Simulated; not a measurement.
An input:

Input:
```yaml
crystal:
  lattice:
    - [0.0, 1.95717, 1.95717]
    - [1.95717, 0.0, 1.95717]
    - [1.95717, 1.95717, 0.0]
  atoms:
    - { symbol: B, position: [0.0, 0.0, 0.0] }
    - { symbol: B, position: [0.25, 0.25, 0.25] }
kpoints:
  mp_grid: { grid: [10, 10, 10] }
basis: { xc_grid: 2 }
hamiltonian:
  xc: pbe
  pseudopotentials: { paw: { folder: ./paw }, kind: paw }
scf:
  occupations: { method: gaussian, width: 0.05 }
relax:
  f_tol: 0.02
  max_steps: 150
  cell: {}
output: { eigenvalues: true }
```

How many symmetry operations and irreducible k-points will the run report?

48 operations, 47 of 1000 k-points.

With a cutoff of 420 eV, how many plane waves at Γ in the starting cell, before it relaxes?

283.

It took very roughly 4 core-seconds on shared server cores.

Space group Fd-3m (diamond). The start of the workflow was typed in or built on a structure type; neither database checked (COD, Materials Project) lists it. It is not the phase usual at ambient conditions (space group No. 166). The cell was relaxed with PBE under the symmetry of its start; its stability against distortions is not shown here.

Potentials: the earlier of the program's two PAW sets.

The program is a plane-wave DFT code.
